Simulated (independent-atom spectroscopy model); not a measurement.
**X-ray reflectivity of CaF₂ / SiC**

Calculated: specular X-ray reflectivity by Parratt recursion with Névot-Croce roughness and Henke factors; no beam divergence or background; θ is the grazing angle of incidence, not 2θ. Photon energy 6930.3 eV; layers from the top.

```
layer  density (g/cm³)  thickness (nm)  roughness of its top (nm)
 CaF₂              2.8            9.95                        0.3
  SiC             3.21       substrate                       0.42
```

| θ (°) | log₁₀ R |
| --- | --- |
| 0.1 | -0.02 |
| 0.15 | -0.03 |
| 0.2 | -0.04 |
| 0.25 | -0.06 |
| 0.3 | -0.22 |
| 0.35 | -1.50 |
| 0.4 | -1.77 |
| 0.45 | -1.86 |
| 0.5 | -1.97 |
| 0.55 | -2.11 |
| 0.6 | -2.29 |
| 0.65 | -2.51 |
| 0.7 | -2.76 |
| 0.75 | -3.00 |
| 0.8 | -3.18 |
| 0.85 | -3.26 |
| 0.9 | -3.28 |
| 0.95 | -3.29 |
| 1 | -3.32 |
| 1.05 | -3.39 |
| 1.1 | -3.50 |
| 1.15 | -3.65 |
| 1.2 | -3.82 |
| 1.25 | -3.98 |
| 1.3 | -4.10 |
| 1.35 | -4.15 |
| 1.4 | -4.14 |
| 1.45 | -4.12 |
| 1.5 | -4.13 |
| 1.55 | -4.18 |
| 1.6 | -4.26 |
| 1.65 | -4.37 |
| 1.7 | -4.51 |
| 1.75 | -4.65 |
| 1.8 | -4.75 |
| 1.85 | -4.79 |
| 1.9 | -4.78 |
| 1.95 | -4.76 |
| 2 | -4.76 |
| 2.05 | -4.79 |
| 2.1 | -4.85 |
| 2.15 | -4.94 |
| 2.2 | -5.06 |
| 2.25 | -5.18 |
| 2.3 | -5.28 |
| 2.35 | -5.32 |
| 2.4 | -5.32 |
| 2.45 | -5.31 |
| 2.5 | -5.30 |
| 2.55 | -5.32 |

The reflectivity stays below one half from 0.35° on. Away from its ends the grid shows 3 minima deeper than 0.02 in log₁₀ R, and log₁₀ R is -5.3 at 2.55°.
